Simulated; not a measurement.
## An elastic constant from a strain scan in NaLiZnS2

Level of theory: DFT PBE, scalar-relativistic, plane waves, PAW. Cutoff 420 eV, Γ-centred 9×9×4 k-points, Gaussian smearing of 0.05 eV. No spin polarisation. Energies are free energies at this smearing, counted from the undisturbed cell; pressure is positive in compression.

The starting cell (as given, not relaxed at this level; it stands at 0.0 GPa, and it needn't be the usual structure):

```xyz
5
Lattice="3.9821 0.0000 0.0000 -1.9910 3.4486 0.0000 0.0000 0.0000 6.8239" Properties=species:S:1:pos:R:3 pbc="T T T"
Na    0.0000    0.0000    0.1785
Li    0.0000    2.2990    2.4337
Zn    1.9910    1.1495    4.1737
S     0.0000    2.2990    5.0074
S     1.9910    1.1495    1.8543
```

The cell is strained by ε times the Voigt pattern (0, 0, 0, 0, 1, 0) (xx, yy, zz, yz, xz, xy; engineering shear) with fractional coordinates fixed. The cell holds 5 atoms in V0 = 93.71 Å³. The stress column is τ = (1/V0) dE/dε, got from the stress tensor σ (compression positive) at each point as −det(1 + εP) σ : P(1 + εP)⁻¹, with P the pattern as a tensor.

```csv
ε,ΔE (meV/atom),τ (GPa)
-0.0600,?,?
-0.0300,1.517,-0.865
0.0000,0.000,0.000
0.0150,0.379,0.432
0.0450,3.416,1.300
```

Task: Which combination of elastic constants does this scan measure, and how large is it?

Result: For small ε, τ = τ0 + Kε with K = pᵀCp, which for this pattern is C55 in the Cartesian frame shown. The parabola through τ at ε = -0.0300, 0 and 0.0150 has slope K = 28.8 GPa at zero. The energies per cell, E = NΔE, of the same two points give K = 2[E(ε₊)/ε₊ − E(ε₋)/ε₋]/[(ε₊ − ε₋)V0] = 28.8 GPa, in agreement. These are clamped-ion values.

Task: Predict the withheld row at ε = -0.0600 from the harmonic law, and compare.

Result: ΔE = V0(τ0 ε + Kε²/2)/N = 6.066 meV/atom and τ = -1.73 GPa. The calculation gives 6.082 meV/atom and -1.74 GPa, a miss of 0.3 % of the harmonic energy, so the harmonic law still holds here.

Forces appear on the atoms along this scan, and letting them relax would lower the energy and soften the response.

Run times: 5 of the runs behind this (PBE single point; inputs of 5 atoms) took 7.3 to 27 s of wall time each (median 22 s), on one thread (processor not recorded). Launch command: `dft run input.yaml --threads 1 --pin off --max-ram 1228MiB --backend cpu --events-out ev --progress --plain --runs-dir out`. The program was a development build.
